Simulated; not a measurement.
Input file for the program:

Input:
```yaml
crystal:
  lattice:
    - [4.151428343, 0.0, 0.0]
    - [0.0, 4.151428343, 0.0]
    - [0.0, 0.0, 4.151428343]
  atoms:
    - { symbol: Al, position: [0.0, 0.0, 0.0] }
    - { symbol: Pt, position: [0.0, 0.5, 0.5] }
    - { symbol: Pt, position: [0.5, 0.0, 0.5] }
    - { symbol: Pt, position: [0.5, 0.5, 0.0] }
    - { symbol: C, position: [0.5, 0.5, 0.5] }
kpoints:
  mp_grid: { grid: [10, 10, 10] }
hamiltonian:
  xc: r2scan
  pseudopotentials: { paw: { folder: ./paw }, kind: paw }
scf:
  occupations: { method: gaussian, width: 0.05 }
relax:
  f_tol: 0.002
  max_steps: 60
  cell: { stress_tol: 0.015 }
output: { eigenvalues: true }
```

Output (shortened):

```
Pseudopotential: Al, paw, valence charge 3
Pseudopotential: Pt, paw, valence charge 18
Pseudopotential: C, paw, valence charge 4
Functional definition: r2SCAN
Crystal: 5 atoms, lattice volume = 71.547 Å³
Basis set: ecut = 500 eV, 1839 PW (Γ), exchange–correlation on 128×128×128 points (64 copies of the dense FFT grid, shifted against one another)
Bands: 37, of which v1, the nominal top of the filled ones, is band 31 counted from 1 (30 counted from 0)
Symmetry: 48 space group operations
Space group: Pm-3m (ITA 221), of the structure as read, at distance tolerance 4.2e-5 Å
k-points: 56 of 1000
SCF iter   1: F=—  HF=-38406.632444 eV  |F-HF|=—  |Δ(HF+E_count)|=         —  Δρ=7.80e-2  dr2=4.64e0  dr2_τ=5.16e-1  ethr=3.10e-3  ⟨swp⟩=6.0  Hψ=7422  notcnv=0  defer=6
preconditioner: auto → Kerker (q_TF=auto, 2.657 Å⁻¹)
SCF iter   2: F=—  HF=-38405.708188 eV  |F-HF|=—  |Δ(HF+E_count)|=   9.24e-1  Δρ=2.74e-2  dr2=3.99e-1  dr2_τ=1.39e-1  ethr=3.10e-3  ⟨swp⟩=2.0  Hψ=3801  notcnv=0  defer=86
preconditioner: auto → Resta (q_TF=auto, 2.657 Å⁻¹)
SCF iter   3: F=—  HF=-38405.758130 eV  |F-HF|=—  |Δ(HF+E_count)|=   4.99e-2  Δρ=1.15e-2  dr2=7.42e-2  dr2_τ=2.57e-3  ethr=6.54e-4  ⟨swp⟩=2.1  Hψ=3322  notcnv=0  defer=87
SCF iter   4: F=—  HF=-38405.763783 eV  |F-HF|=—  |Δ(HF+E_count)|=   5.65e-3  Δρ=2.04e-3  dr2=4.55e-3  dr2_τ=4.25e-4  ethr=1.22e-4  ⟨swp⟩=3.0  Hψ=3234  notcnv=0  defer=87
SCF iter   5: F=—  HF=-38405.763690 eV  |F-HF|=—  |Δ(HF+E_count)|=   9.28e-5  Δρ=7.46e-4  dr2=3.87e-4  dr2_τ=6.49e-5  ethr=7.47e-6  ⟨swp⟩=2.0  Hψ=2707  notcnv=0  defer=87
SCF iter   6: F=—  HF=-38405.763794 eV  |F-HF|=—  |Δ(HF+E_count)|=   1.03e-4  Δρ=1.84e-4  dr2=3.62e-5  dr2_τ=1.50e-6  ethr=6.35e-7  ⟨swp⟩=2.0  Hψ=2940  notcnv=0  defer=87
SCF iter   7: F=—  HF=-38405.763801 eV  |F-HF|=—  |Δ(HF+E_count)|=   7.20e-6  Δρ=5.43e-5  dr2=3.15e-6  dr2_τ=4.18e-8  ethr=5.93e-8  ⟨swp⟩=2.0  Hψ=2917  notcnv=0  defer=87
SCF iter   8: F=-38405.763805 eV  HF=-38405.763805 eV  |F-HF|=8.03e-8  |Δ(HF+E_count)|=   4.00e-6  Δρ=1.27e-5  dr2=9.66e-8  dr2_τ=2.91e-9  ethr=1.64e-10  ⟨swp⟩=8.8  Hψ=10129  notcnv=0
SCF 1 converged in 8 iterations: F = -38405.763805 eV  dr2 = 9.66e-8
relax step   1: F+E_penalty+E_count = -38405.76380481 eV  Δ(F+E_penalty+E_count) = +0.000e0 eV  max|allowed force component| = 0.0 eV/Å  Δτ_max = 0.0000 Å  P = +0.106 GPa  Ω = 71.547 Å³  (8 SCF iters, dr2 threshold 1.00e-7 eV, accepted)
Crystal: 5 atoms, lattice volume = 71.602 Å³
iter 1 solved again at ethr=1.21e-8 eV; its pass at ethr=3.10e-3 eV (dr2=7.38e-6 eV) is discarded
SCF iter   1: F=—  HF=-38405.763733 eV  |F-HF|=—  |Δ(HF+E_count)|=         —  Δρ=9.68e-5  dr2=7.91e-6  dr2_τ=5.29e-5  ethr=1.21e-8  ⟨swp⟩=2.0  Hψ=8808  notcnv=0
preconditioner: auto → Resta (q_TF=auto, 2.656 Å⁻¹)
SCF iter   2: F=—  HF=-38405.763791 eV  |F-HF|=—  |Δ(HF+E_count)|=   5.87e-5  Δρ=4.22e-5  dr2=1.03e-6  dr2_τ=3.78e-7  ethr=1.21e-8  ⟨swp⟩=2.0  Hψ=3612  notcnv=0
SCF iter   3: F=—  HF=-38405.763791 eV  |F-HF|=—  |Δ(HF+E_count)|=   9.69e-8  Δρ=1.72e-5  dr2=1.36e-7  dr2_τ=2.33e-8  ethr=1.68e-9  ⟨swp⟩=2.0  Hψ=2584  notcnv=0
SCF iter   4: F=—  HF=-38405.763791 eV  |F-HF|=—  |Δ(HF+E_count)|=   2.69e-8  Δρ=8.31e-6  dr2=3.76e-8  dr2_τ=2.67e-9  ethr=4.63e-11  ⟨swp⟩=4.0  Hψ=6745  notcnv=0
SCF iter   5: F=-38405.763791 eV  HF=-38405.763791 eV  |F-HF|=4.37e-10  |Δ(HF+E_count)|=   5.60e-9  Δρ=1.79e-6  dr2=2.35e-9  dr2_τ=6.13e-11  ethr=4.63e-11  ⟨swp⟩=4.0  Hψ=6604  notcnv=0
SCF 2 converged in 5 iterations: F = -38405.763791 eV  dr2 = 2.35e-9
relax step   2: F+E_penalty+E_count = -38405.76379121 eV  Δ(F+E_penalty+E_count) = +1.359e-5 eV  max|allowed force component| = 0.0 eV/Å  Δτ_max = 0.0000 Å  P = -0.062 GPa  Ω = 71.602 Å³  energy of the carried Pulay correction = -2.112e-5 eV  (5 SCF iters, …
Crystal: 5 atoms, lattice volume = 71.581 Å³
iter 1 solved again at ethr=1.66e-9 eV; its pass at ethr=3.10e-3 eV (dr2=1.01e-6 eV) is discarded
SCF iter   1: F=—  HF=-38405.763795 eV  |F-HF|=—  |Δ(HF+E_count)|=         —  Δρ=3.54e-5  dr2=1.08e-6  dr2_τ=7.26e-6  ethr=1.66e-9  ⟨swp⟩=2.0  Hψ=8805  notcnv=0
preconditioner: auto → Resta (q_TF=auto, 2.657 Å⁻¹)
SCF iter   2: F=—  HF=-38405.763803 eV  |F-HF|=—  |Δ(HF+E_count)|=   8.00e-6  Δρ=1.55e-5  dr2=1.44e-7  dr2_τ=4.99e-8  ethr=1.66e-9  ⟨swp⟩=2.0  Hψ=3612  notcnv=0
SCF iter   3: F=—  HF=-38405.763803 eV  |F-HF|=—  |Δ(HF+E_count)|=   1.64e-8  Δρ=5.97e-6  dr2=1.53e-8  dr2_τ=3.21e-9  ethr=2.36e-10  ⟨swp⟩=2.0  Hψ=2585  notcnv=0
SCF iter   4: F=-38405.763803 eV  HF=-38405.763803 eV  |F-HF|=2.47e-10  |Δ(HF+E_count)|=   1.68e-9  Δρ=2.28e-6  dr2=2.70e-9  dr2_τ=2.56e-10  ethr=1.59e-11  ⟨swp⟩=4.0  Hψ=6372  notcnv=0
SCF 3 converged in 4 iterations: F = -38405.763803 eV  dr2 = 2.70e-9
relax step   3: F+E_penalty+E_count = -38405.76380293 eV  Δ(F+E_penalty+E_count) = -1.172e-5 eV  max|allowed force component| = 0.0 eV/Å  Δτ_max = 0.0000 Å  P =  0.000 GPa  Ω = 71.581 Å³  energy of the carried Pulay correction = -1.331e-5 eV  (4 SCF iters, …
Crystal: 5 atoms, lattice volume = 71.581 Å³
iter 1 solved again at ethr=1.16e-7 eV; its pass at ethr=3.10e-3 eV (dr2=7.05e-5 eV) is discarded
SCF iter   1: F=—  HF=-38405.763809 eV  |F-HF|=—  |Δ(HF+E_count)|=         —  Δρ=2.35e-6  dr2=2.59e-9  dr2_τ=7.62e-10  ethr=1.16e-7  ⟨swp⟩=3.1  Hψ=12777  notcnv=0
preconditioner: auto → Resta (q_TF=auto, 2.657 Å⁻¹)
SCF iter   2: F=—  HF=-38405.763811 eV  |F-HF|=—  |Δ(HF+E_count)|=   2.16e-6  Δρ=1.53e-6  dr2=1.13e-9  dr2_τ=3.20e-10  ethr=4.24e-12  ⟨swp⟩=3.3  Hψ=4856  notcnv=0
SCF iter   3: F=—  HF=-38405.763811 eV  |F-HF|=—  |Δ(HF+E_count)|=  5.46e-10  Δρ=3.91e-7  dr2=1.96e-10  dr2_τ=1.58e-10  ethr=1.85e-12  ⟨swp⟩=2.1  Hψ=3187  notcnv=0
SCF iter   4: F=—  HF=-38405.763811 eV  |F-HF|=—  |Δ(HF+E_count)|=  3.64e-11  Δρ=1.41e-7  dr2=1.56e-11  dr2_τ=7.11e-12  ethr=1.00e-12  ⟨swp⟩=1.0  Hψ=2074  notcnv=0
SCF iter   5: F=-38405.763811 eV  HF=-38405.763811 eV  |F-HF|=1.46e-11  |Δ(HF+E_count)|=  1.46e-11  Δρ=5.48e-8  dr2=1.50e-12  dr2_τ=5.40e-13  ethr=1.00e-12  ⟨swp⟩=5.0  Hψ=8466  notcnv=0
SCF 4 converged in 5 iterations: F = -38405.763811 eV  dr2 = 1.50e-12
relax step   4: F+E_penalty+E_count = -38405.76381112 eV  Δ(F+E_penalty+E_count) = -8.193e-6 eV  max|allowed force component| = 0.0 eV/Å  Δτ_max = 0.0000 Å  P = +0.000 GPa  Ω = 71.581 Å³  stress off target by 1.24e-4 GPa  SCF on the basis re-selected at this …
basis re-selected at this cell: Δ(F+E_penalty+E_count) = -8.193e-6 eV, ΔP = +0.000 GPa vs the last step
the relaxation is at rest under the 48 symmetry operations that the run kept from its start: a minimum is not shown …
SCF converged after 5 iterations
Stability not checked: this state was not tested for a lower state beside it, because too few of the mixer's solves of this state at the end of the SCF gave a …
Free energy (F): -38405.763811 eV
Harris-Foulkes:  -38405.763811 eV  (|F-HF|=1.46e-11)
Internal energy: -38405.762050 eV  (E = F + TS)
E sigma→0 (E₀):  -38405.762931 eV
Entropy (-TS):   -0.001761 eV (-0.352 meV/atom)
Fermi energy:    18.061665 eV
--- Per-component energies (eV) ---
  E_band       = -678.754601
  E_kinetic    = 1905.574684
  E_local      = -6322.036225  (includes V_loc(G=0)·N_el)
  E_nonlocal   = 648.802795
  E_hartree    = 2511.818622
  E_xc         = -741.828075
  E_vxc        = -995.888612  (∫ρ·V_xc dr)
  E_paw        = -29105.980027  (= ΣΔE_a)
  E_vpaw       = -1003.858010  (= ΣTr[D̂ρ^β])
  E_aug_tail   = 0.001954  (compensation charges beyond the density's cutoff)
  E_vtau       = 65.011544  (kinetic-family band-sum trace: ∫τ·v_τ [+ j·A + Jᵃ·Aᵃ] dr)
  E_ewald      = -7301.336044
  E_core_change = -0.779733  (= ΣΔE_core)
  E_smearing   = -0.001761  (= −TS)
  E_closure    =  0.000000  (closes the sum)
  Σ components = -38405.763811   (vs F -38405.763811, Δ=0.00e0)
  [band-id]    e_kinetic+e_local+e_nonlocal+2·e_hartree+e_vxc+e_vpaw+e_augmentation_tail+e_vtau = -678.754627   (vs E_band -678.754601, Δ=-2.62e-5)
--- Forces (eV/Å), atoms counted from 1 ---
  atom   1  Al     0.00000000     0.00000000     0.00000000
  atom   2  Pt     0.00000000     0.00000000     0.00000000
  atom   3  Pt     0.00000000     0.00000000     0.00000000
  atom   4  Pt     0.00000000     0.00000000     0.00000000
  atom   5  C      0.00000000     0.00000000     0.00000000
  max |Σ_I F_I| component: 0.0 eV/Å
--- Stress (GPa, compression-positive) ---
        0.000124       0.000000       0.000000
        0.000000       0.000124       0.000000
        0.000000       0.000000       0.000124
  P = ⅓ Tr σ = 0.0001 GPa (0.001 kbar)
--- Band table (eV; the first three rows and the last of 56) ---
  k-point 0: bands = ["-83.0691", "-83.0521", "-83.0521", "-37.0007", "-37.0007", "-37.0007", "-36.4991", "-36.4991", "-36.4991", "-36.4918", "-36.4918", "-36.4918", "1.8924", "8.2957", "11.7091", "11.7091", "11.7091", "12.1905", "12.1905", "13.7530", …
  k-point 1: bands = ["-83.0687", "-83.0525", "-83.0521", "-36.9998", "-36.9998", "-36.9991", "-36.5011", "-36.4994", "-36.4994", "-36.4924", "-36.4924", "-36.4919", "1.9704", "8.3821", "11.7118", "11.7118", "11.7357", "12.1117", "12.2837", "13.0716", …
  k-point 2: bands = ["-83.0677", "-83.0535", "-83.0521", "-36.9975", "-36.9975", "-36.9947", "-36.5064", "-36.5005", "-36.5005", "-36.4937", "-36.4937", "-36.4923", "2.1888", "8.6260", "11.5470", "11.7238", "11.7238", "11.8088", "12.3139", "12.5530", …
  k-point 55: bands = ["-83.0578", "-83.0578", "-83.0578", "-37.1637", "-36.8904", "-36.8904", "-36.5850", "-36.5850", "-36.5850", "-36.4274", "-36.4274", "-36.4274", "5.4822", "8.2462", "8.2462", "8.2462", "10.1077", "13.4389", "13.4389", "13.4389", …
--- Relaxed structure (3 steps of the walk, 3 accepted, 1 SCFs on fresh bases) ---
  F+E_penalty+E_count = -38405.76381112 eV   max|allowed force component| = 0.0 eV/Å   (the final SCF, on the basis selected at the relaxed cell)
  cell:  # Å, volume = 71.5815 Å³
    - [4.152091567990222, 0.0, 0.0]
    - [0.0, 4.152091567990222, 0.0]
    - [0.0, 0.0, 4.152091567990222]
  atoms:
    - { symbol: Al, position: [0.0, 0.0, 0.0] }
    - { symbol: Pt, position: [0.0, 0.5, 0.5] }
    - { symbol: Pt, position: [0.5, 0.0, 0.5] }
    - { symbol: Pt, position: [0.5, 0.5, 0.0] }
    - { symbol: C, position: [0.5, 0.5, 0.5] }
```

Cost: roughly 100 core-seconds on shared cores.

The start of the workflow was typed in or built on a structure type; neither database checked (COD, Materials Project) lists it. Its standing as an ambient phase is unchecked. The r²SCAN relaxation kept the symmetry of its start; whether a distortion lowers the energy is not shown. No spin polarisation was allowed. Its formation energy is positive at this level, so the cell may be metastable or incomplete. Scalar-relativistic: spin–orbit coupling is off unless named, which matters more the heavier the elements.

Potentials: the earlier of the program's two PAW sets. The files were generated under PBE; for other functionals the program regenerates the frozen cores, and for LDA and PBEsol the local potential too.

The program is a plane-wave DFT code.
